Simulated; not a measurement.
The relaxed structure here is a generated cell of SnO: the first start was made by placing the elements on the sites of a structure type, and the end was not matched to a known phase here, so it may be hypothetical. Known forms of SnO include space group No. 129.

One stationary structure of SnO. Space group P6₃/mmc (No. 194), NiAs type. Level of theory: PBE (plane waves to 420 eV, PAW, scalar-relativistic).

```xyz
4
Lattice="3.4707 0.0000 0.0000 -1.7353 3.0057 0.0000 0.0000 0.0000 6.4351" Properties=species:S:1:pos:R:3 pbc="T T T"
Sn     0.0000     0.0000     0.0000
Sn     0.0000     0.0000     3.2176
O      0.0000     2.0038     1.6088
O      1.7353     1.0019     4.8263
```

Volume per atom: 16.78 Å³
Band gap: no gap (metallic)
Density of states at the Fermi level: about 0.11 states/eV/atom (0.05 eV Fermi–Dirac broadening, 15×15×7 k-mesh)
Shortest distances: O–Sn 2.57 Å; Sn–Sn 3.22 Å; O–O 3.47 Å
k-mesh: 15×15×7

No spin polarisation in the result.

The run could not lower the symmetry of its start; a shaken copy of this end point relaxes with PBE to P2₁/m (No. 11), 0.45 eV/atom lower.
